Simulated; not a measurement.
# BaCd₂As₂ and its competing phases

The calculation used an electronic-structure code, DFT PBE, scalar-relativistic, plane waves, PAW. Settings: cutoff 420 eV, Γ-centred meshes spaced at most about 0.3 Å⁻¹, and about 0.25 Å⁻¹ or finer for metals (2π included), Gaussian smearing. No spin polarisation.

Formation energies are uncorrected and refer to the elements' standard structures at the same level.

Temperature and zero-point effects are left out. The reference form of As is held partly by dispersion forces, which this level lacks.

The competitors are the elements and 18 reference phases of this chemical system (from databases or known types, among them Ba20As13, Ba2As, Ba2Cd, Ba2Cd2As3, Ba2CdAs2, Ba3As14, Ba3Cd2As4, Ba4As3), relaxed at the same level; other known phases may be missing.

The candidate was reached from: CeMg2Si2 type (P4/mmm).

```
CELL_PARAMETERS angstrom
4.44807 0.00000 0.00000
0.00000 4.44807 0.00000
0.00000 0.00000 6.61065
ATOMIC_POSITIONS crystal
Ba 0.00000 0.00000 0.00000
Cd 0.00000 0.50000 0.50000
Cd 0.50000 0.00000 0.50000
As 0.50000 0.50000 0.20753
As 0.50000 0.50000 0.79247
```

**Question.** Is it stable, and against what?

**Answer.** Not the lowest form: another structure of the same formula lies lower. Its formation energy is -0.500 eV/atom. The lowest competing phase at this composition is this:

```tsv
phase	space group	source	share of atoms	ΔE_f (eV/atom)
BaCd2As2	P-3m1 (No. 164)	Materials Project	1.0000	-0.659
```

The candidate lies 159 meV/atom above this phase. The candidate matches no cell in the subsets of the Crystallography Open Database and the Materials Project at hand. It is metastable at best. Whether it is a true minimum wasn't tested by phonons.
